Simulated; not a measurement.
One crystal and one scan (frozen-phonon scan) at two levels, PBEsol (plane waves to 420 eV, PAW, scalar-relativistic) and PBE (plane waves to 420 eV, PAW, scalar-relativistic), each from its own relaxed cell and along its own eigenvector of the mode. The cell and the eigenvector shown are those of PBEsol.

hypothetical Zn2BiN3 (space group Cmc2_1)

```xyz
12
Lattice="5.0839 -2.9099 0.0000 5.0839 2.9099 0.0000 0.0000 0.0000 5.5103" Properties=species:S:1:pos:R:3 pbc="T T T"
Zn     8.4015     0.9683     3.8818
Zn     1.7663    -0.9683     1.1267
Zn     1.7663     0.9683     3.8818
Zn     8.4015    -0.9683     1.1267
Bi     5.0839    -1.0908     1.0789
Bi     5.0839     1.0908     3.8340
N      8.3998     0.9080     0.3925
N      1.7680    -0.9080     3.1476
N      1.7680     0.9080     0.3925
N      8.3998    -0.9080     3.1476
N      5.0839    -1.0224     3.2650
N      5.0839     1.0224     0.5099
```

A phonon eigenvector at Γ is frozen into this cell: atom i moves by Q times the vector below, so Q is the largest atomic displacement, in Å. The cell is held.

| atom | x | y | z |
|---|---|---|---|
| Zn1 | -0.294 | 0.114 | 0.949 |
| Zn2 | -0.294 | 0.114 | -0.949 |
| Zn3 | -0.294 | -0.114 | -0.949 |
| Zn4 | -0.294 | -0.114 | 0.949 |
| Bi5 | 0.190 | 0.000 | 0.000 |
| Bi6 | 0.190 | 0.000 | 0.000 |
| N7 | 0.070 | -0.164 | 0.488 |
| N8 | 0.070 | -0.164 | -0.488 |
| N9 | 0.070 | 0.164 | -0.488 |
| N10 | 0.070 | 0.164 | 0.488 |
| N11 | -0.228 | 0.000 | 0.000 |
| N12 | -0.228 | 0.000 | 0.000 |

Spin-orbit coupling is left out, though Bi is heavy. Zn2BiN3 was placed on the given prototype; in this space group it isn't among the measured cells at hand, so it is a hypothetical phase, unless it forms under other conditions. Zn2BiN3 was relaxed with its symmetry unable to fall. With a gap smaller than the smearing width of 0.05 eV, energies and forces of such displacements shift with the k mesh and the smearing. Percentages come from the unrounded values. Both scans cover Q from -0.100 to 0.100 Å.

Results of PBEsol:

| Quantity | Result |
|---|---|
| Lattice constant a (Å) | 10.17 |
| Lattice constant b (Å) | 5.820 |
| Lattice constant c (Å) | 5.510 |
| Relaxed volume (Å³/atom) | 13.59 |
| Energy at Q = 0.100 Å (meV/cell) | 114 |
| Harmonic wavenumber from the curvature (finite differences) (cm⁻¹ (negative: imaginary)) | 145 |
| Space group of the distorted cell | Cc (No. 9), lowered from Cmc2_1 |
| Symmetry of the curve | even: the same for both signs |
| Shape of the curve | a single well with its minimum at or next to zero displacement |

Question: Estimate the PBE values.

Answer: 
```
quantity                                                                                    PBE     PBEsol − PBE
----------------------------------------------------------------------------------------  -----  ---------------
Lattice constant a (Å)                                                                    10.31   -0.14 (-1.4 %)
Lattice constant b (Å)                                                                    5.909  -0.089 (-1.5 %)
Lattice constant c (Å)                                                                    5.588  -0.078 (-1.4 %)
Relaxed volume (Å³/atom)                                                                  14.19   -0.60 (-4.2 %)
Energy at Q = 0.100 Å (meV/cell)                                                            106        +8 (+8 %)
Harmonic wavenumber from the curvature (finite differences) (cm⁻¹ (negative: imaginary))    140        +5 (+4 %)
```

PBEsol gives the higher value for: energy at Q = 0.100 Å; harmonic wavenumber from the curvature. PBEsol gives the lower value for: lattice constant a; lattice constant b; lattice constant c; relaxed volume. At both levels the undistorted Zn2BiN3 has a gap of only about 0.03 eV. Both give the same space group of the distorted cell: Cc (No. 9), lowered from Cmc2_1. Neither level is exact: the differences show how much the result hangs on the functional.

(For displaced atoms, the force is minus the slope of the energy, and its curvature is a force constant, which sets phonon frequencies.)
